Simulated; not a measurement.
Input file for the program:

Input:
```yaml
crystal:
  lattice:
    - [4.2769408552, 0.0, 0.0]
    - [-2.1384704276, 3.6672667635, 0.0]
    - [0.0, 0.0, 37.0]
  periodic: [true, true, false]
  atoms:
    - { symbol: Ge, position: [0.3333333333, 0.6666666667, 0.4906692477] }
    - { symbol: Ge, position: [0.6666666667, 0.3333333333, 0.5093307523] }
    - { symbol: Br, position: [0.3333333333, 0.6666666667, 0.4273282452] }
    - { symbol: Br, position: [0.6666666667, 0.3333333333, 0.5726717548] }
kpoints:
  mp_grid: { grid: [18, 18, 1] }
basis: { xc_grid: 2 }
hamiltonian:
  xc: pbe
  pseudopotentials: { kind: paw }
scf:
  occupations: { method: gaussian, width: 0.05 }
relax:
  f_tol: 0.005
  max_steps: 150
output:
  eigenvalues: true
  stress: true
  write_potential: true
  volumetric_format: []
```

Output (shortened):

```
WARN output.stress: scf.convergence.dr2_threshold = 2.5e-8 eV (the default of a walk held to its f_tol) is looser than the 4e-10 eV advised for a printed …
Pseudopotential: Ge, paw, valence charge 14
Pseudopotential: Br, paw, valence charge 7
Functional definition: PBE
Crystal: 4 atoms, lattice volume = 580.333 Å³
Basis set: ecut = 420 eV, 11305 PW (Γ), exchange–correlation on 60×60×500 points (8 copies of the dense FFT grid, shifted against one another)
Bands: 26, of which v1, the nominal top of the filled ones, is band 21 counted from 1 (20 counted from 0)
Symmetry: 4 space group operations
Space group: C2/m (ITA 12), of the structure as read, at distance tolerance 8.3e-5 Å
k-points: 91 of 324
SCF iter   1: F=—  HF=-14157.847883 eV  |F-HF|=—  |Δ(HF+E_count)|=         —  Δρ=7.81e-4  dr2=1.16e-2  ethr=1.77e-3  ⟨swp⟩=10.9  Hψ=15149  notcnv=0
preconditioner: auto → LDOS
SCF iter   2: F=—  HF=-14157.850068 eV  |F-HF|=—  |Δ(HF+E_count)|=   2.19e-3  Δρ=9.06e-4  dr2=2.22e-2  ethr=2.75e-5  ⟨swp⟩=3.3  Hψ=6420  notcnv=0  defer=90
SCF iter   3: F=—  HF=-14157.845073 eV  |F-HF|=—  |Δ(HF+E_count)|=   5.00e-3  Δρ=2.90e-4  dr2=1.69e-3  ethr=2.75e-5  ⟨swp⟩=3.5  Hψ=5307  notcnv=0  defer=90
SCF iter   4: F=—  HF=-14157.844669 eV  |F-HF|=—  |Δ(HF+E_count)|=   4.04e-4  Δρ=3.02e-5  dr2=1.13e-5  ethr=4.01e-6  ⟨swp⟩=2.2  Hψ=3038  notcnv=0  defer=90
SCF iter   5: F=—  HF=-14157.844479 eV  |F-HF|=—  |Δ(HF+E_count)|=   1.90e-4  Δρ=1.99e-5  dr2=3.16e-6  ethr=2.69e-8  ⟨swp⟩=3.1  Hψ=5240  notcnv=0  defer=88
iter 6 did not close the SCF: its close was put off until two iterations running show no level that it waits for move by more than its bar …
SCF iter   6: F=-14157.844478 eV  HF=-14157.844479 eV  |F-HF|=5.70e-8  |Δ(HF+E_count)|=   7.75e-7  Δρ=3.11e-6  dr2=7.70e-8  ethr=1.49e-9  ⟨swp⟩=22.6  Hψ=28926  notcnv=0
iter 7 did not close the SCF: its close was put off until two iterations running show no level that it waits for move by more than its bar …
SCF iter   7: F=-14157.844479 eV  HF=-14157.844479 eV  |F-HF|=8.26e-9  |Δ(HF+E_count)|=   5.02e-9  Δρ=7.87e-7  dr2=2.61e-9  ethr=1.83e-10  ⟨swp⟩=9.9  Hψ=19315  notcnv=0
SCF iter   8: F=-14157.844479 eV  HF=-14157.844479 eV  |F-HF|=1.07e-9  |Δ(HF+E_count)|=   8.83e-9  Δρ=1.22e-7  dr2=1.47e-10  ethr=6.22e-12  ⟨swp⟩=8.1  Hψ=16800  notcnv=0
SCF 1 converged in 8 iterations: F = -14157.844479 eV  dr2 = 1.47e-10
relax step   1: F+E_penalty+E_count = -14157.84447853 eV  Δ(F+E_penalty+E_count) = +0.000e0 eV  max|allowed force component| = 6.211e-2 eV/Å  Δτ_max = 0.0000 Å  (8 SCF iters, dr2 threshold 6.25e-7 eV, accepted)
Crystal: 4 atoms, lattice volume = 580.333 Å³
iter 1 solved again at ethr=4.76e-7 eV; its pass at ethr=3.10e-3 eV (dr2=2.00e-4 eV) is discarded
SCF iter   1: F=—  HF=-14157.844712 eV  |F-HF|=—  |Δ(HF+E_count)|=         —  Δρ=2.38e-4  dr2=1.98e-4  ethr=4.76e-7  ⟨swp⟩=2.9  Hψ=8272  notcnv=0  defer=90
preconditioner: auto → LDOS
SCF iter   2: F=—  HF=-14157.844705 eV  |F-HF|=—  |Δ(HF+E_count)|=   6.63e-6  Δρ=6.46e-5  dr2=4.00e-5  ethr=4.71e-7  ⟨swp⟩=2.9  Hψ=3893  notcnv=0  defer=90
SCF iter   3: F=—  HF=-14157.844693 eV  |F-HF|=—  |Δ(HF+E_count)|=   1.19e-5  Δρ=2.59e-5  dr2=1.07e-5  ethr=9.53e-8  ⟨swp⟩=2.9  Hψ=4298  notcnv=0  defer=90
SCF iter   4: F=—  HF=-14157.844690 eV  |F-HF|=—  |Δ(HF+E_count)|=   3.29e-6  Δρ=7.29e-6  dr2=1.05e-6  ethr=2.54e-8  ⟨swp⟩=3.0  Hψ=3944  notcnv=0  defer=90
SCF iter   5: F=-14157.844690 eV  HF=-14157.844690 eV  |F-HF|=5.66e-9  |Δ(HF+E_count)|=   2.33e-7  Δρ=1.46e-6  dr2=8.58e-9  ethr=5.74e-10  ⟨swp⟩=22.3  Hψ=24576  notcnv=0
SCF 2 converged in 5 iterations: F = -14157.844690 eV  dr2 = 8.58e-9
relax step   2: F+E_penalty+E_count = -14157.84468990 eV  Δ(F+E_penalty+E_count) = -2.114e-4 eV  max|allowed force component| = 1.919e-2 eV/Å  Δτ_max = 0.0077 Å  (5 SCF iters, dr2 threshold 2.41e-7 eV, accepted)
Crystal: 4 atoms, lattice volume = 580.333 Å³
SCF iter   1: F=—  HF=-14157.845004 eV  |F-HF|=—  |Δ(HF+E_count)|=         —  Δρ=1.24e-4  dr2=5.19e-5  ethr=1.25e-6  ⟨swp⟩=2.5  Hψ=5237  notcnv=0  defer=90
preconditioner: auto → LDOS
SCF iter   2: F=—  HF=-14157.845018 eV  |F-HF|=—  |Δ(HF+E_count)|=   1.44e-5  Δρ=5.10e-5  dr2=4.53e-5  ethr=1.24e-7  ⟨swp⟩=3.1  Hψ=4601  notcnv=0  defer=90
SCF iter   3: F=—  HF=-14157.845008 eV  |F-HF|=—  |Δ(HF+E_count)|=   1.00e-5  Δρ=2.13e-5  dr2=1.09e-5  ethr=1.08e-7  ⟨swp⟩=2.7  Hψ=3407  notcnv=0  defer=90
SCF iter   4: F=—  HF=-14157.844812 eV  |F-HF|=—  |Δ(HF+E_count)|=   1.97e-4  Δρ=5.50e-6  dr2=4.41e-7  ethr=2.60e-8  ⟨swp⟩=2.2  Hψ=2942  notcnv=0  defer=90
SCF iter   5: F=-14157.844812 eV  HF=-14157.844812 eV  |F-HF|=9.69e-9  |Δ(HF+E_count)|=   1.46e-7  Δρ=1.11e-6  dr2=1.71e-8  ethr=5.95e-11  ⟨swp⟩=19.5  Hψ=27562  notcnv=0
SCF 3 converged in 5 iterations: F = -14157.844812 eV  dr2 = 1.71e-8
relax step   3: F+E_penalty+E_count = -14157.84481166 eV  Δ(F+E_penalty+E_count) = -1.218e-4 eV  max|allowed force component| = 4.054e-3 eV/Å  Δτ_max = 0.0041 Å  (5 SCF iters, accepted)
the relaxation is at rest under the 4 symmetry operations that the run kept from its start: a minimum is not shown …
SCF converged after 5 iterations
Stability not checked: this state was not tested for a lower state beside it, because too few of the mixer's solves of this state at the end of the SCF gave a …
Free energy (F): -14157.844812 eV
Harris-Foulkes:  -14157.844812 eV  (|F-HF|=9.69e-9)
Internal energy: -14157.844532 eV  (E = F + TS)
E sigma→0 (E₀):  -14157.844672 eV
Entropy (-TS):   -0.000279 eV (-0.070 meV/atom)
Fermi energy:    -5.756565 eV
--- Per-component energies (eV) ---
  E_band       = -856.892029
  E_kinetic    = 485.075170
  E_local      = -81133.100628  (includes V_loc(G=0)·N_el)
  E_nonlocal   = 976.157100
  E_hartree    = 39896.786963
  E_xc         = -677.097127
  E_vxc        = -332.186426  (∫ρ·V_xc dr)
  E_paw        = -8531.839692  (= ΣΔE_a)
  E_vpaw       = -646.431918  (= ΣTr[D̂ρ^β])
  E_aug_tail   = 0.000623  (compensation charges beyond the density's cutoff)
  E_ewald      = 34826.173060
  E_smearing   = -0.000279  (= −TS)
  E_closure    =  0.000000  (closes the sum)
  Σ components = -14157.844812   (vs F -14157.844812, Δ=0.00e0)
  [band-id]    e_kinetic+e_local+e_nonlocal+2·e_hartree+e_vxc+e_vpaw+e_augmentation_tail = -856.912154   (vs E_band -856.892029, Δ=-2.01e-2)
--- Forces (eV/Å), atoms counted from 1 ---
  atom   1  Ge     0.00000000     0.00045376    -0.00401911
  atom   2  Ge     0.00000000    -0.00045376     0.00401911
  atom   3  Br     0.00000000    -0.00111141     0.00405441
  atom   4  Br     0.00000000     0.00111141    -0.00405441
  max |Σ_I F_I| component: 0.00e0 eV/Å
--- 2D stress c σ (N/m, compression-positive) ---
       -0.334351       0.000000       0.000000
        0.000000      -0.077496       0.000000
        0.000000       0.000000       0.000000
  P = ½ c Tr σ = -0.2059 N/m
--- Band table (eV; the first three rows and the last of 91) ---
  k-point 0: bands = ["-30.4255", "-30.4235", "-30.4210", "-30.3928", "-30.3927", "-30.3695", "-30.2769", "-30.2744", "-30.2505", "-30.2453", "-20.4825", "-20.3376", "-16.2499", "-11.3687", "-8.7808", "-7.7635", "-7.7290", "-7.2796", "-7.2624", "-6.1822", …
  k-point 1: bands = ["-30.4270", "-30.4249", "-30.4221", "-30.3913", "-30.3908", "-30.3676", "-30.2790", "-30.2770", "-30.2478", "-30.2442", "-20.4770", "-20.3343", "-16.2247", "-11.3845", "-8.7858", "-7.8930", "-7.7912", "-7.3002", "-7.2861", "-6.4679", …
  k-point 2: bands = ["-30.4316", "-30.4271", "-30.4249", "-30.3879", "-30.3866", "-30.3621", "-30.2845", "-30.2828", "-30.2419", "-30.2417", "-20.4609", "-20.3248", "-16.1491", "-11.4391", "-8.8029", "-8.2903", "-7.8687", "-7.4050", "-7.3054", "-6.7832", …
  k-point 90: bands = ["-30.4533", "-30.4455", "-30.4437", "-30.3735", "-30.3434", "-30.3256", "-30.3146", "-30.3081", "-30.2624", "-30.1947", "-20.2870", "-20.2425", "-14.8453", "-13.1217", "-9.4837", "-9.3331", "-8.9760", "-8.0144", "-7.8397", "-7.6073", …
--- Relaxed structure (3 steps of the walk, 3 accepted, 0 SCFs on fresh bases) ---
  F+E_penalty+E_count = -14157.84481166 eV   max|allowed force component| = 4.054e-3 eV/Å
  cell:  # Å, volume = 580.3333 Å³
    - [4.2769408552, 0.0, 0.0]
    - [-2.1384704276, 3.6672667635, 0.0]
    - [0.0, 0.0, 37.0]
  atoms:
    - { symbol: Ge, position: [0.3328127749911908, 0.6656255499823817, 0.49075942720369414] }
    - { symbol: Ge, position: [0.6671872250088091, 0.33437445001761834, 0.509240572796306] }
    - { symbol: Br, position: [0.3329565822977595, 0.6659131645955191, 0.42738518964195576] }
    - { symbol: Br, position: [0.6670434177022405, 0.3340868354044811, 0.5726148103580442] }
```

Cost: around 4 core-minutes (rough) on shared cores.

This run is a variant of the relaxed cell: strain +1 % along x, +0 % along y, atoms relaxed.

The layer was typed in or built on a layer type; whether it exists free-standing was not checked. The strained cell keeps its size and symmetry.

Potentials: the later of the program's two PAW sets.

The program is a plane-wave DFT code.
